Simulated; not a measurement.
The relaxed structure here is a generated cell of TiTe2: the first start was made by placing the elements on the sites of a structure type, and the end was not matched to a known phase here, so it may be hypothetical. Known forms of TiTe2 include space group No. 164.

The end point of a relaxation of TiTe2. Space group I4₁/amd (No. 141), anatase type. Computed with PBEsol (plane waves to 420 eV, PAW, scalar-relativistic).

```xyz
6
Lattice="-2.7121 2.7121 5.2809 2.7121 -2.7121 5.2809 2.7121 2.7121 -5.2809" Properties=species:S:1:pos:R:3 pbc="T T T"
Ti     0.0000     0.0000     5.2809
Ti     2.7121     0.0000     2.6405
Te     0.0000     0.0000     2.5293
Te     0.0000     2.7121     5.1697
Te     0.0000     2.7121     0.1112
Te     0.0000     0.0000     8.0326
```

```yaml
volume_per_atom: 25.90 Å³
band_gap: no gap (metallic)
Density of states at the Fermi level: about 0.68 states/eV/atom (0.05 eV Fermi–Dirac broadening, 12×12×12 k-mesh)
shortest_distances: Te–Ti 2.71 Å
k-mesh: 12×12×12
```

Band energies at high-symmetry points (eV from the Fermi level; labels of this space group; no spin-orbit coupling), from −5 eV up to 0.9 eV:

```tsv
point	energies
Γ	-4.46 -3.64 -3.64 -3.61 -3.61 -2.73 -2.70 -1.55 -1.55 -0.54 0.31 0.31 0.44 0.78 0.85
X	-4.06 -4.06 -2.94 -2.94 -2.69 -2.69 -1.54 -1.54 0.14 0.14
P	-4.55 -4.55 -2.92 -2.92 -2.59 -2.59 -1.34 -1.34 0.06 0.06
N	-4.48 -4.16 -3.72 -3.46 -3.45 -3.09 -2.38 -2.03 -1.80 -1.72 -0.51 -0.05 0.14 0.83
M	-4.61 -4.61 -2.85 -2.85 -1.65 -1.65 -1.42 -1.42 -1.18 -1.18 -0.63 -0.63 -0.07 -0.07 -0.03 -0.03 0.87 0.87
S	-4.16 -4.10 -3.85 -3.50 -2.98 -2.86 -2.36 -2.30 -1.13 -1.10 -0.96 -0.73 -0.29 0.76
S0	-4.16 -4.10 -3.85 -3.50 -2.98 -2.86 -2.36 -2.30 -1.13 -1.10 -0.96 -0.73 -0.29 0.76
R	-4.08 -4.08 -2.82 -2.82 -2.56 -2.56 -1.57 -1.57 -0.16 -0.16 0.79 0.79
```

The run was done without spin polarisation, so magnetic states were not tried.

The run could not lose the symmetry of its start, so the end can be a saddle point.
